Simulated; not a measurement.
A memory or back-end transistor wants light electrons for drive current and a wide gap for a vanishing off-current.

The yardstick is Si. Temperature 350 K, k_BT = 0.03016 eV; N_c and N_v are scaled from 300 K as T^1.5.

Methods, by column: gap: HSE06, on its own or a semilocal cell; electron mass: r²SCAN, conductivity mass at 300 K from full bands, harmonic mean over directions; N_c, N_v: r²SCAN, full bands at 300 K; conduction minimum: r²SCAN, band path. Cells of the HSE06 gaps: its own cell for Na2S, Si, SrTe, Li2S, Li2Se; the r²SCAN cell for Na2Te (anti-fluorite). Band-transport values of all rows: cell and atoms relaxed with PBEsol.

Runs started from generated or typed cells of the structure named: Si (for some of its values). Not checked to be the ambient phase: Na2Te (anti-fluorite). Spin–orbit coupling is left out unless named; in separate runs it moves the gap by SrTe −0.27 eV (r²SCAN), Na2Te (anti-fluorite) −0.23 eV (r²SCAN), Li2Se −0.12 eV (r²SCAN).

| crystal | E_g (eV) | electron mass (mₑ) | N_c (cm⁻³) | N_v (cm⁻³) | conduction minimum |
|---|---|---|---|---|---|
| Na2S (anti-fluorite) | 3.51 | 0.32 | 4.6e18 | 1.1e21 | Γ |
| Si (diamond type), reference | 1.14 | 0.28 | 3.0e19 | 3.3e19 | off the symmetry points ×6 |
| SrTe (rock salt) | 2.48 | 0.35 | 2.2e19 | 3.8e19 | X ×3 |
| Na2Te (anti-fluorite) | 2.88 | 0.25 | 3.0e18 | 4.0e20 | Γ |
| Li2S (anti-fluorite) | 4.33 | 0.40 | 1.9e19 | 1.8e20 | X ×3 |
| Li2Se (anti-fluorite) | 3.81 | 0.38 | 1.9e19 | 1.4e20 | X ×3 |

Model: v = √(2k_BT/πm) = 3.346×10⁷ cm/s × √(k_BT/m), k_BT in eV and m in mₑ; log₁₀ n_i = ½ log₁₀(N_c N_v) + 1.5 log₁₀(T/300) − E_g/(2k_BT ln 10); relative velocity = v/v_ref.

Compute injection velocity, log n_i and relative velocity for Na2Te (anti-fluorite), showing the steps.


1. v = 3.346 × √(0.03016/0.25) = 1.162 × 10⁷ cm/s
2. log n_i: ½ log₁₀(3.0e18 × 4.0e20) + 1.5 log₁₀(350/300) − 2.88/(2 × 0.03016 × 2.3026) = −1.1
3. relative velocity: 1.162/1.098 = 1.06

Rank all rows by relative velocity, highest first.

The same steps for every row:

| crystal | injection velocity (10⁷ cm/s) | log₁₀ n_i (cm⁻³) | velocity (relative) |
|---|---|---|---|
| Na2S (anti-fluorite) | 1.027 | −5.3 | 0.94 |
| Si (diamond type), reference | 1.098 | 11.4 | 1.00 |
| SrTe (rock salt) | 0.982 | 1.7 | 0.89 |
| Na2Te (anti-fluorite) | 1.162 | −1.1 | 1.06 |
| Li2S (anti-fluorite) | 0.919 | −11.3 | 0.84 |
| Li2Se (anti-fluorite) | 0.943 | −7.6 | 0.86 |

Ranking by relative velocity, highest first: Na2Te (anti-fluorite) (1.06 ± 0.064) ≈ Si (1.00 ± 0.060) ≈ Na2S (0.94 ± 0.056) ≈ SrTe (0.89 ± 0.054) ≈ Li2Se (0.86 ± 0.052) ≈ Li2S (0.84 ± 0.050). The ± follows from allowances picked for this note (electron mass 12 %), carried to first order and added in quadrature, each row's own inputs moving alone; ≈ joins neighbours closer than their two ± added in quadrature. 0 of the 5 others clearly beat the reference on this figure.

How does electron mass vary with gap across these crystals?

Electron mass rises with gap in these rows (rank correlation 0.71 over 6 rows). The usual reason: wider gaps weaken band mixing, though valleys away from Γ need not follow.

Where spin–orbit coupling would split a band off the valence top, as in tetrahedral arsenides, selenides and heavier, N_v without it runs high. Real off-currents are set by defects, contacts and tunnelling long before the intrinsic limit. HSE06 gaps come from coarse meshes and special points. Where several phases of a formula are at hand, those over 0.1 eV/atom above the lowest were not drawn (by r²SCAN where it compared them, else by the largest value; a layered or molecular lowest phase counts only with a dispersion term); other phases could lie lower still. Crystals of Pb, Bi, Tl or Hg, those whose gap spin–orbit coupling moves by over 0.3 eV, and those of Te, I or Sb with no such test at hand were not drawn. Each row is the phase named, which need not be the stable one under ambient conditions. The rows are a sample and no shortlist: familiar crystals first, some related and some not, whatever their agreement with measurement; tables with many equal figures were not kept. Limits of the draw: gap of 0.5 to 6.5 eV, mass under 1.5 mₑ; for masses, a gap over 0.5 eV at their level and directions within a factor of 2; no unfamiliar magnets, and cubic perovskites only if shown or known to be stable. As a rule kept out of such tables: 4f compounds, open-shell compounds run without a Hubbard term, cells found unstable in the tests at hand, cells close to a higher symmetry, and runs set to a pressure or over 12 % in volume from the crystal's fullest run.
